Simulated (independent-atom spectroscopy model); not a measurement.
# X-ray reflectivity of Ag / SiO₂

Calculated: specular X-ray reflectivity by Parratt recursion with Névot-Croce roughness and Henke factors; no beam divergence or background; θ is the grazing angle of incidence, not 2θ. Photon energy 8047.8 eV; layers from the top.

| layer | density (g/cm³) | thickness (nm) | roughness of its top (nm) |
| --- | --- | --- | --- |
| Ag | 9.99 | 4.92 | 0.6 |
| SiO₂ | 2.2 | substrate | 0.49 |

| θ (°) | log₁₀ R |
| --- | --- |
| 0.1 | -0.02 |
| 0.15 | -0.03 |
| 0.2 | -0.05 |
| 0.25 | -0.16 |
| 0.3 | -0.26 |
| 0.35 | -0.37 |
| 0.4 | -0.49 |
| 0.45 | -0.62 |
| 0.5 | -0.78 |
| 0.55 | -0.94 |
| 0.6 | -1.13 |
| 0.65 | -1.33 |
| 0.7 | -1.56 |
| 0.75 | -1.81 |
| 0.8 | -2.11 |
| 0.85 | -2.47 |
| 0.9 | -2.92 |
| 0.95 | -3.56 |
| 1 | -4.29 |
| 1.05 | -3.78 |
| 1.1 | -3.41 |
| 1.15 | -3.22 |
| 1.2 | -3.13 |
| 1.25 | -3.10 |
| 1.3 | -3.12 |
| 1.35 | -3.16 |
| 1.4 | -3.24 |
| 1.45 | -3.35 |
| 1.5 | -3.48 |
| 1.55 | -3.65 |
| 1.6 | -3.85 |
| 1.65 | -4.10 |
| 1.7 | -4.42 |
| 1.75 | -4.85 |
| 1.8 | -5.53 |
| 1.85 | -6.78 |
| 1.9 | -5.65 |
| 1.95 | -5.20 |
| 2 | -4.98 |
| 2.05 | -4.87 |
| 2.1 | -4.82 |
| 2.15 | -4.81 |
| 2.2 | -4.84 |
| 2.25 | -4.91 |
| 2.3 | -5.00 |
| 2.35 | -5.11 |
| 2.4 | -5.26 |
| 2.45 | -5.43 |
| 2.5 | -5.64 |
| 2.55 | -5.89 |

The reflectivity stays below one half from 0.35° on. Away from its ends the grid shows 2 minima deeper than 0.02 in log₁₀ R, and log₁₀ R is -5.9 at 2.55°.
